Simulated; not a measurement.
Question: Si (hcp (Mg type), space group No. 194) is relaxed with the unnamed program at the r²SCAN level (PAW). What lattice parameters of the conventional cell result?

Answer: a = 2.640 Å, c = 4.558 Å.

Question: Is it a metal or does it have a gap at this level?

Answer: No gap at this level.

Space group P6_3/mmc (hcp (Mg type)). The start of the workflow was typed in or built on a structure type; the Crystallography Open Database copy checked does not list it. It is not the phase usual at ambient conditions (space group No. 227). Symmetry was held in the r²SCAN relaxation; whether a distortion lowers the energy is not shown.

Potentials: the earlier of the program's two PAW sets.
